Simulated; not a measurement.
**BiTe — coordination and Bi-209 quadrupole coupling**

Cell: a COD entry, its atoms then relaxed with PBE in this cell.

```cif
data_BiTe
_symmetry_space_group_name_H-M 'P-3m1'
_symmetry_Int_Tables_number 164
_cell_length_a 4.4220
_cell_length_b 4.4220
_cell_length_c 24.0500
_cell_angle_alpha 90.000
_cell_angle_beta 90.000
_cell_angle_gamma 120.000
loop_
_atom_site_label
_atom_site_type_symbol
_atom_site_symmetry_multiplicity
_atom_site_Wyckoff_symbol
_atom_site_fract_x
_atom_site_fract_y
_atom_site_fract_z
Bi1 Bi 2 c 0.0000 0.0000 0.1248
Bi3 Bi 2 d 0.3333 0.6667 0.2916
Bi5 Bi 2 d 0.6667 0.3333 0.4650
Te7 Te 2 d 0.3333 0.6667 0.0537
Te9 Te 2 d 0.6667 0.3333 0.2087
Te11 Te 2 c 0.0000 0.0000 0.3636
```

One atom of each set is listed.

The numbers come from a DFT calculation (r2SCAN, plane waves and PAW (field gradients read without the response of the frozen cores, which leaves them typically 4 to 6 % off), scalar-relativistic, 500 eV cutoff, Γ-centred 9×9×2 k-points, Fermi–Dirac smearing 0.05 eV).

Q(Bi-209) = -516.0 mb.

**Question.** Order the Bi environments from the weakest to the strongest quadrupole coupling.
A. Bi3: 6 Te at 3.08–3.24 Å
B. Bi5: 3 Bi at 3.06 Å, 3 Te at 3.53 Å
C. Bi1: 6 Te at 3.07–3.26 Å

**Answer.** C (12.0 MHz, η = 0.00), A (35.2 MHz, η = 0.00), B (52.9 MHz, η = 0.00).

An axis of threefold or higher order runs through Bi1, Bi3 and Bi5, so V_zz lies along it and η is zero.

The largest force is 0.3 eV/Å, so the atoms aren't at the calculated equilibrium and relaxing them would move these values. Spin–orbit coupling is left out, which by the program's warning shifts gradients at and beside heavy atoms such as Bi by some per cent, and by up to a factor of two. Newer work puts Q(²⁰⁹Bi) near −420 mb, which would lower these couplings by about a fifth. With a gap of 0.11 eV under a smearing of 0.05 eV the band edges are partly filled, so small gradients can hang on the smearing and the k-mesh.

The run behind this (12 atoms in its input) needed 91 s of wall time on one thread of Intel Xeon 6975P-C (Granite Rapids), with a peak memory of 2.1 GiB. Launch command: `dft run input.yaml --threads 1 --pin off --max-ram 3072MiB --backend cpu --events-out ev --progress --plain --runs-dir out`. The host was shared with other jobs. The program was a development build.
